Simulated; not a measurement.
Formation energy of AcP, relaxed from a CuPt-type start to space group Fm-3m (read at 0.02 Å)

Level of theory: DFT, LDA, scalar-relativistic, no spin polarisation; plane waves to 600 eV with PAW datasets, 8×8×8 k-mesh, Gaussian smearing of 0.05 eV. The datasets are the program's generated set soft_2.

This is a trial structure made by placing the elements on a prototype's sites, so it needn't be the stable form.

Symmetry: Fm-3m, No. 225, cubic system. Conventional cell: a = 6.185 Å, b = 6.185 Å, c = 6.185 Å, α = 90.00°, β = 90.00°, γ = 90.00°. Around Ac (site symmetry m-3m) lie 6 P at 3.09 Å. P (site symmetry m-3m) has 6 Ac at 3.09 Å as nearest neighbours. (Neighbours are counted to 15 % beyond the shortest distance.)

The elements were computed in their standard states with the same datasets, cutoff and functional (metals past bismuth relaxed, though not below 94.5 % of their measured volumes, the rest of the way estimated from pressure and bulk modulus). Total energies depend on the potentials used, so only differences within one code and one set of settings carry meaning.

Energy of the relaxed cell (2 atoms, smearing extrapolated to zero): -16405.082 eV. Elements, in eV/atom: Ac -15676.210, P -725.960.

What is the formation energy?

[-16405.082 − (1 × -15676.210 + 1 × -725.960)] / 2 = -1.46 eV/atom, or -140 kJ per mole of atoms.

The value is for 0 K, without zero-point energy. A negative value shows stability against the elements alone, not against other compounds or structures.

Formal charges Ac³⁺, P³⁻ balance and leave closed shells on every ion, yet the run finds no gap: the anions' valence bands overlap the cations' empty bands. Semilocal functionals make gaps too small, by up to about 1 eV in such compounds, so the real crystal may have a narrow gap or be a semimetal.

Spin–orbit coupling, which matters for such heavy elements, is left out.

Wall-clock times with 2 atoms in the input, where recorded: LDA fixed-volume relaxation (4 runs), 8.3 to 9 s each; LDA single point, 12 s. They ran on 4 threads (processor not recorded). Each time covers all that its run computed. The program was a development build.
